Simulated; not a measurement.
WSi$_{2}$ (MoSi2 type, space group I4/mmm)

```
WSi2
1.0
   -1.61458     1.61458     3.93362
    1.61458    -1.61458     3.93362
    1.61458     1.61458    -3.93362
W Si
1 2
Cartesian
  0.00000   0.00000   0.00000
  0.00000   0.00000   2.63222
  0.00000   0.00000   5.23502
```

In this cell atom 1 (W, nearest neighbour Si at 2.628 Å; its periodic images, 3.2 Å or more away, move with it) is moved by s along Cartesian z, unit vector (0.000, 0.000, 1.000); all other atoms and the cell stay fixed.

The numbers are results of PBE (plane waves to 420 eV, PAW, scalar-relativistic), not measurements. k mesh 16×16×16 (Γ-centred), Fermi-Dirac smearing 0.05 eV. E stands for the smeared free energy. Left out: 4 of 11 points, with atoms too close for the PAW data. With partly filled bands, energies and forces of such displacements shift with the k mesh and the smearing. Spin-orbit coupling is left out, though W is heavy. WSi2 is run without spin polarisation. WSi2 was relaxed with its symmetry unable to fall. ΔE is measured from the undisplaced structure. The last digit holds for this mesh only.

```csv
s (Å),ΔE (meV/cell)
-0.474,1797.0
-0.316,738.5
-0.158,176.4
0.000,0.0
0.158,176.4
0.316,738.5
0.474,1797.0
```

### Question
What force constant k = d²E/ds² at s = 0 does the table give?

### Answer
14 eV/Å². It is the second difference of the nearest points, corrected with the next pair.

### Question
With k = 13.89 eV/Å² from the forces, is the well harmonic out to s = 0.474 Å?

### Answer
½ks² = 1560 meV/cell against the computed 1797 meV/cell, so the well is stiffer than harmonic there.

(A displaced cell: forces are minus the slopes of the energy, force constants its curvatures, and phonons follow from these.)
